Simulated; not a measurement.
Q: Each is relaxed and computed with r²SCAN in a plane-wave PAW code. Which is the only metal?
(A) Zr5Ge3, P6_3/mcm (Zr on 6g, Zr on 4d, Ge on 6g)
(B) GeTePt, P2_13 (Ge on 4a, Te on 4a, Pt on 4a)
(C) GaGeTe, R-3m (Ga on 6c, Ge on 6c, Te on 6c)
(D) SiGe, Pmma (Si on 2e, Ge on 2f)

A: A, Zr5Ge3, P6_3/mcm (Zr on 6g, Zr on 4d, Ge on 6g). Zr5Ge3: metal; GaGeTe: gap 0.60 eV (direct); GeTePt: gap 0.37 eV (indirect); SiGe: gap 0.58 eV (indirect). Typed or built starts, not in the databases checked: SiGe, Pmma (Si on 2e, Ge on 2f). Standing as an ambient phase not checked: Zr5Ge3, P6_3/mcm (Zr on 6g, Zr on 4d, Ge on 6g); GaGeTe, R-3m (Ga on 6c, Ge on 6c, Te on 6c); GeTePt, P2_13 (Ge on 4a, Te on 4a, Pt on 4a). Weakly bound layers, chains or molecules computed without a dispersion correction, so cells and soft constants are ill determined: GaGeTe, R-3m (Ga on 6c, Ge on 6c, Te on 6c). All cells were relaxed under the symmetry of their starts (and spin orders); stability against distortions was not tested throughout. Rows with no word on spin ran without spin polarisation. Spin–orbit coupling is left out wherever it is not named.

Potentials: the earlier of the program's two PAW sets. The files were generated under PBE; for other functionals the program regenerates the frozen cores, and for LDA and PBEsol the local potential too.
